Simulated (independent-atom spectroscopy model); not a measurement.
**X-ray reflectivity of Ru / Si**

Calculated: specular X-ray reflectivity by Parratt recursion with Névot-Croce roughness and Henke factors; no beam divergence or background; θ is the grazing angle of incidence, not 2θ. Photon energy 6930.3 eV; layers from the top.

```csv
layer,density (g/cm³),thickness (nm),roughness of its top (nm)
Ru,11.68,7.94,0.1
Si,2.33,substrate,0.73
```

```
θ (°)  log₁₀ R
  0.1    -0.02
 0.15    -0.02
  0.2    -0.03
 0.25    -0.05
  0.3    -0.07
 0.35    -0.10
  0.4    -0.14
 0.45    -0.19
  0.5    -0.27
 0.55    -0.38
  0.6    -0.55
 0.65    -0.78
  0.7    -1.10
 0.75    -1.53
  0.8    -2.08
 0.85    -2.44
  0.9    -2.23
 0.95    -2.03
    1    -1.95
 1.05    -1.95
  1.1    -2.01
 1.15    -2.12
  1.2    -2.29
 1.25    -2.51
  1.3    -2.77
 1.35    -3.03
  1.4    -3.18
 1.45    -3.15
  1.5    -3.04
 1.55    -2.96
  1.6    -2.93
 1.65    -2.93
  1.7    -2.98
 1.75    -3.06
  1.8    -3.17
 1.85    -3.30
  1.9    -3.43
 1.95    -3.55
    2    -3.62
 2.05    -3.65
  2.1    -3.64
 2.15    -3.62
  2.2    -3.61
 2.25    -3.62
  2.3    -3.65
 2.35    -3.70
  2.4    -3.76
 2.45    -3.83
  2.5    -3.90
 2.55    -3.96
```

The reflectivity stays below one half from 0.55° on. Away from its ends the grid shows 3 minima deeper than 0.02 in log₁₀ R, and log₁₀ R is -4.0 at 2.55°.
